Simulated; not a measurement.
**Question.** Each is relaxed and computed with plane-wave PAW HSE06. Which alone has a direct gap?
A) SnSe, P6_3mc (Sn on 2b, Se on 2b)
B) SnSe2, anatase
C) GeSe, relaxed from the MnP type (Pnma)
D) SnO, CsCl type

**Answer.** A, SnSe, P6_3mc (Sn on 2b, Se on 2b). SnSe: gap 1.17 eV (direct); GeSe: gap 0.70 eV (indirect); SnO: gap at most 0.07 eV (indirect; from coarsely sampled k-points, so it may close altogether); SnSe2: gap 1.02 eV (indirect). Constructed cells (a structure type filled with these elements, in neither database checked): SnSe, P6_3mc (Sn on 2b, Se on 2b); SnO, CsCl type; SnSe2, anatase. Not the usual ambient phase: SnSe, P6_3mc (Sn on 2b, Se on 2b); SnO, CsCl type; SnSe2, anatase; GeSe, from the MnP type (it shares the space group Pnma with the layered ambient phase, but not its structure). All cells were relaxed under the symmetry of their starts (and spin orders); stability against distortions was not tested throughout. Scalar-relativistic: spin–orbit coupling is off unless named, which matters more the heavier the elements.

Potentials: the later of the program's two PAW sets.
